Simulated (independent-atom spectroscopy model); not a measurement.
# Ti₂Cr₃Si: X-ray fluorescence

Material: Ti₂Cr₃Si, density 5.789 g/cm³ (from a DFT-relaxed cell). Calculated with the Sherman equation for a thick sample under monochromatic light: primary fluorescence only, ideal detector. Only a fixed set of main lines is modelled (Kα, Kβ; from Sc Lℓ, Lη, Lα, Lβ1-4,6,15, Lγ1-3; from Gd Mα and Mβ, which are rough), and Siegbahn partners within 80 eV are merged at their weighted mean. Lines under 1 keV or 0.3 % are left out.

Conditions: 30 keV photons, incidence 45°, take-off 45° from the surface.

| energy (keV) | assignment | relative intensity | depth (μm) |
| --- | --- | --- | --- |
| 4.509 | Ti Kα1,2 | 65.2 | 7.9 |
| 4.932 | Ti Kβ1,3 | 10.7 | 10 |
| 5.412 | Cr Kα1,2 | 100.0 | 4.4 |
| 5.947 | Cr Kβ1,3 | 16.9 | 5.8 |

The depth is the 1/e sampling depth of each line in this geometry.

No peak is listed for Si: its lines are not excited, lie outside the range or fall under the cut.
